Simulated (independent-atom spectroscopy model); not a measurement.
X-ray reflectivity of MgF₂ / MgO

Model calculation of the specular X-ray reflectivity by Parratt recursion with Névot-Croce roughness and Henke factors; no beam divergence or background; θ is the grazing angle of incidence, not 2θ. Photon energy 8047.8 eV; layers from the top.

| layer | density (g/cm³) | thickness (nm) | roughness of its top (nm) |
| --- | --- | --- | --- |
| MgF₂ | 3 | 1.61 | 0.34 |
| MgO | 3.58 | substrate | 0.37 |

(θ (°), log₁₀ R): (0.100, 0.00), (0.150, -0.01), (0.200, -0.01), (0.250, -0.02), (0.300, -0.75), (0.350, -1.29), (0.400, -1.65), (0.450, -1.94), (0.500, -2.19), (0.550, -2.41), (0.600, -2.60), (0.650, -2.79), (0.700, -2.96), (0.750, -3.12), (0.800, -3.27), (0.850, -3.41), (0.900, -3.55), (0.950, -3.68), (1.000, -3.81), (1.050, -3.93), (1.100, -4.05), (1.150, -4.16), (1.200, -4.26), (1.250, -4.36), (1.300, -4.45), (1.350, -4.54), (1.400, -4.62), (1.450, -4.69), (1.500, -4.76), (1.550, -4.82), (1.600, -4.87), (1.650, -4.93), (1.700, -4.98), (1.750, -5.02), (1.800, -5.07), (1.850, -5.11), (1.900, -5.15), (1.950, -5.20), (2.000, -5.24), (2.050, -5.28), (2.100, -5.33), (2.150, -5.37), (2.200, -5.41), (2.250, -5.46), (2.300, -5.51), (2.350, -5.55), (2.400, -5.60), (2.450, -5.65), (2.500, -5.71), (2.550, -5.76), (2.600, -5.82), (2.650, -5.87), (2.700, -5.93), (2.750, -5.99), (2.800, -6.05), (2.850, -6.11), (2.900, -6.18), (2.950, -6.24), (3.000, -6.31), (3.050, -6.38)

The reflectivity stays below one half from 0.3° on. Away from its ends the grid shows no minima deeper than 0.02 in log₁₀ R, and log₁₀ R is -6.4 at 3.05°.
